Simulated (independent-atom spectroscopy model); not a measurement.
**X-ray reflectivity of WSe₂ / AlN / GaAs**

Simulated: specular X-ray reflectivity by Parratt recursion with Névot-Croce roughness and Henke factors; no beam divergence or background; θ is the grazing angle of incidence, not 2θ. Photon energy 8047.8 eV; layers from the top.

```
layer  density (g/cm³)  thickness (nm)  roughness of its top (nm)
 WSe₂             8.69            21.9                        0.4
  AlN             2.92            5.67                       0.66
 GaAs             5.32       substrate                       0.29
```

(θ (°), log₁₀ R): (0.090, -0.01), (0.130, -0.02), (0.170, -0.03), (0.210, -0.03), (0.250, -0.05), (0.290, -0.06), (0.330, -0.10), (0.370, -0.18), (0.410, -0.66), (0.450, -1.08), (0.490, -0.94), (0.530, -1.71), (0.570, -1.90), (0.610, -1.53), (0.650, -1.80), (0.690, -2.47), (0.730, -2.40), (0.770, -2.24), (0.810, -2.32), (0.850, -2.54), (0.890, -2.92), (0.930, -3.01), (0.970, -2.67), (1.010, -2.64), (1.050, -3.03), (1.090, -3.86), (1.130, -3.09), (1.170, -2.88), (1.210, -3.13), (1.250, -4.00), (1.290, -3.64), (1.330, -3.27), (1.370, -3.39), (1.410, -3.87), (1.450, -4.01), (1.490, -3.78), (1.530, -3.83), (1.570, -3.96), (1.610, -3.97), (1.650, -4.09), (1.690, -4.40), (1.730, -4.26), (1.770, -4.02), (1.810, -4.14), (1.850, -4.72), (1.890, -4.71), (1.930, -4.25), (1.970, -4.26), (2.010, -4.75), (2.050, -5.12)

The reflectivity stays below one half from 0.41° on. Away from its ends the grid shows 9 minima deeper than 0.02 in log₁₀ R, and log₁₀ R is -5.1 at 2.05°.
